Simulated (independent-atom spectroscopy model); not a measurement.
# X-ray reflectivity of GaP / ZrO₂ / IrO₂ / SrTiO₃

Calculated: specular X-ray reflectivity by Parratt recursion with Névot-Croce roughness and Henke factors; no beam divergence or background; θ is the grazing angle of incidence, not 2θ. Photon energy 8047.8 eV; layers from the top.

| layer | density (g/cm³) | thickness (nm) | roughness of its top (nm) |
| --- | --- | --- | --- |
| GaP | 3.87 | 46 | 0.54 |
| ZrO₂ | 5.07 | 5.05 | 0.51 |
| IrO₂ | 10.52 | 4.72 | 0.14 |
| SrTiO₃ | 5.12 | substrate | 0.49 |

(θ (°), log₁₀ R): (0.070, -0.01), (0.090, -0.01), (0.110, -0.01), (0.130, -0.01), (0.150, -0.02), (0.170, -0.02), (0.190, -0.02), (0.210, -0.03), (0.230, -0.04), (0.250, -0.06), (0.270, -0.16), (0.290, -0.30), (0.310, -0.74), (0.330, -0.38), (0.350, -0.56), (0.370, -0.93), (0.390, -0.58), (0.410, -0.95), (0.430, -1.23), (0.450, -0.88), (0.470, -1.18), (0.490, -1.75), (0.510, -1.25), (0.530, -1.33), (0.550, -2.02), (0.570, -1.72), (0.590, -1.50), (0.610, -1.86), (0.630, -2.32), (0.650, -1.79), (0.670, -1.78), (0.690, -2.30), (0.710, -2.37), (0.730, -1.97), (0.750, -2.07), (0.770, -2.69), (0.790, -2.60), (0.810, -2.25), (0.830, -2.41), (0.850, -3.19), (0.870, -3.08), (0.890, -2.66), (0.910, -2.81), (0.930, -3.64), (0.950, -4.03), (0.970, -3.26), (0.990, -3.22), (1.010, -3.48), (1.030, -4.20), (1.050, -4.26)

The reflectivity stays below one half from 0.31° on. Away from its ends the grid shows 10 minima deeper than 0.02 in log₁₀ R, and log₁₀ R is -4.3 at 1.05°. Above the critical angle this step would barely resolve the fastest fringes.
